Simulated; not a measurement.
Relaxation: TaCr

Input:

```yaml
crystal:
  lattice:
    - [2.9645495, 0.0, 0.0]
    - [0.0, 2.9645495, 0.0]
    - [0.0, 0.0, 3.3081228]
  atoms:
    - { symbol: Ta, position: [0.5, 0.5, 0.5] }
    - { symbol: Cr, position: [0.0, 0.0, 0.0], spin: 3, spin_axis: [0.0, 0.0, 1.0] }
  symmetry: { tolerance: 0.0003 }
kpoints:
  mp_grid: { grid: [6, 6, 6], shift: [0, 0, 0] }
magnetization:
  noncollinear: true
  spin_orbit: true
scf:
  occupations: { method: fermi_dirac, width: 0.0174 }
  lower_state_search: "off"
hamiltonian:
  pseudopotentials: { kind: paw_fr }
  xc: pbesol
basis:
  ecutwfc: 420
  fft_grid_basis: typed
relax:
  max_steps: 40
  cell: { p_target: 0.0 }
  f_tol: 0.03
output:
  forces: true
  stress: true
  eigenvalues: true
  bader: true
  populations: true
  elf: true
  write_potential: true
  volumetric_format: npy
  dos:
    e_range: [-12, 8]
    de: 0.05
    projected: { site_lists: { Cr: [Cr], Ta: [Ta] } }
    method: { smearing: { sigma: 0.1, scheme: gaussian } }
checkpoint:
  read: saved_state
```

Run with:

```bash
dft run input.yaml --threads 2 --pin off --max-ram 3584MiB --backend cpu --events-out ev --progress --plain --runs-dir out
```

Origin of the cell: a known structure type with other elements, at an estimated volume, so it need not be a known compound.

The saved state is a converged single point of the same cell.

Steps («new basis» is an SCF on plane waves selected anew at the same cell):

| step | ΔF (meV/atom) | max force component (eV/Å) | P (GPa) | volume (Å³) | SCF iterations | step was |
| --- | --- | --- | --- | --- | --- | --- |
| 1 | 0.0 | 0.000 | -1.72 | 29.07 | 12 | accepted |
| 2 | -71.2 | 0.000 | -0.16 | 28.81 | 13 | accepted |
| 3 | -79.8 | 0.000 | 0.89 | 28.70 | 14 | accepted |
| 4 | -80.7 | 0.000 | -0.52 | 28.87 | 14 | accepted |
| 5 | -80.7 | 0.000 | 0.00 | 28.81 | 12 | accepted |
| 6 | -80.8 | 0.000 | 0.01 | 28.81 | 7 | accepted |
| 7 | -81.0 | 0.000 | 0.04 | 28.81 | 7 | new basis |
| 8 | -81.0 | 0.000 | 0.00 | 28.81 | 11 | accepted |
| 9 | -81.0 | 0.000 | 0.00 | 28.81 | 3 | new basis |

Step 1, with forces in eV/Å:

```xyz
2
Lattice="2.965 0.000 0.000 0.000 2.965 0.000 0.000 0.000 3.308" Properties=species:S:1:pos:R:3:forces:R:3 pbc="T T T" step=1
Ta    1.482    1.482    1.654    0.000    0.000    0.000
Cr    0.000    0.000    0.000    0.000    0.000    0.000
```

Step 2, with forces in eV/Å:

```xyz
2
Lattice="3.026 0.000 0.000 0.000 3.026 0.000 0.000 0.000 3.147" Properties=species:S:1:pos:R:3:forces:R:3 pbc="T T T" step=2
Ta    1.513    1.513    1.573    0.000    0.000    0.000
Cr    0.000    0.000    0.000    0.000    0.000    0.000
```

Step 3, with forces in eV/Å:

```xyz
2
Lattice="3.074 0.000 0.000 0.000 3.074 0.000 0.000 0.000 3.038" Properties=species:S:1:pos:R:3:forces:R:3 pbc="T T T" step=3
Ta    1.537    1.537    1.519    0.000    0.000    0.000
Cr    0.000    0.000    0.000    0.000    0.000    0.000
```

Step 4, with forces in eV/Å:

```xyz
2
Lattice="3.069 0.000 0.000 0.000 3.069 0.000 0.000 0.000 3.065" Properties=species:S:1:pos:R:3:forces:R:3 pbc="T T T" step=4
Ta    1.535    1.535    1.533    0.000    0.000    0.000
Cr    0.000    0.000    0.000    0.000    0.000    0.000
```

Step 9, with forces in eV/Å:

```xyz
2
Lattice="3.066 0.000 0.000 0.000 3.066 0.000 0.000 0.000 3.066" Properties=species:S:1:pos:R:3:forces:R:3 pbc="T T T" step=9
Ta    1.533    1.533    1.533    0.000    0.000    0.000
Cr    0.000    0.000    0.000    0.000    0.000    0.000
```

```yaml
Free_energy_lowered_by: 81.0 meV/atom
Volume_change: -0.90 %
Final_pressure: 0.00 GPa
Relaxation_steps_listed: 9
Formation_energy_elements_under_the_same_functional_gases_as_molecules_uncorrected: -0.034 eV/atom
```

Caveats: a starting moment was lost; the k mesh is coarse if the cell is a metal; the relaxation held the start's symmetry, so the end may be a saddle point; the run holds no moments, so a magnetic state may lie lower.

It ran for 120 s of wall time on 2 CPU thread(s) of a shared host, from a saved density.
